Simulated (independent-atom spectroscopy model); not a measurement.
# Ion backscattering of AlVCrC

Material: AlVCrC, density 5.094 g/cm³ (from a DFT-relaxed cell). Calculated for a thin film: kinematic factor at the mean atomic weight, Rutherford cross section in the laboratory frame with L'Ecuyer screening, area = atoms × cross section. Energy loss, isotope splitting and nuclear resonances are left out, resolution is ideal, and atoms about as light as the ion give no peak.

Conditions: 2 MeV ⁷Li ions, scattering angle 170°.

| energy (keV) | assignment | relative intensity | kinematic factor | cross section (b/sr) |
| --- | --- | --- | --- | --- |
| 140 | C | 2.9 | 0.0702 | 0.0467 |
| 695 | Al | 26.6 | 0.3476 | 0.435 |
| 1154 | V | 91.7 | 0.5768 | 1.50 |
| 1167 | Cr | 100.0 | 0.5834 | 1.64 |

Q: How do the shares of the listed intensity compare with the atomic fractions?

A: Cr: 45.2 % of the intensity, 25.0 % of the atoms; V: 41.5 % of the intensity, 25.0 % of the atoms; Al: 12.0 % of the intensity, 25.0 % of the atoms; C: 1.3 % of the intensity, 25.0 % of the atoms. The Rutherford cross section grows roughly as Z².
